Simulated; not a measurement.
YN:
```
CELL_PARAMETERS angstrom
      0.00000     2.44789     2.44789
      2.44789     0.00000     2.44789
      2.44789     2.44789     0.00000
ATOMIC_POSITIONS crystal
  Y  0.00000 0.00000 0.00000
  N  0.50000 0.50000 0.50000
```

Relaxed with r²SCAN. Special points in fractions of this cell's reciprocal vectors: Γ (0.000, 0.000, 0.000); X (0.500, 0.000, 0.500); U (0.625, 0.250, 0.625); K (0.375, 0.375, 0.750); L (0.500, 0.500, 0.500); W (0.500, 0.250, 0.750).

**Question.** List the band energies nearest the valence-band maximum at these points for r²SCAN in a plane-wave PAW code.

**Answer.** In eV from the valence-band maximum; about four levels below and three above (degenerate sets whole), none deeper than 8.9 eV; points with the same levels are listed once.

```json
[
 {"k": "Γ", "below": "0.00 0.00 0.00", "above": "3.55 3.55 3.55"},
 {"k": "X", "below": "-1.53 -0.40 -0.40", "above": "0.58 7.30 7.73"},
 {"k": "U", "below": "-2.17 -1.60 -1.34", "above": "2.85 6.77 7.50"},
 {"k": "L", "below": "-4.05 -2.29 -2.29", "above": "6.21 6.84 6.84"},
 {"k": "W", "below": "-2.18 -1.53 -1.53", "above": "4.44 4.44 7.77"}
]
```

Space group Fm-3m (rock salt). The r²SCAN relaxation kept the symmetry of its start. The run is not spin-polarised. Scalar-relativistic: spin–orbit coupling is off unless named, which matters more the heavier the elements.

Potentials: the earlier of the program's two PAW sets.
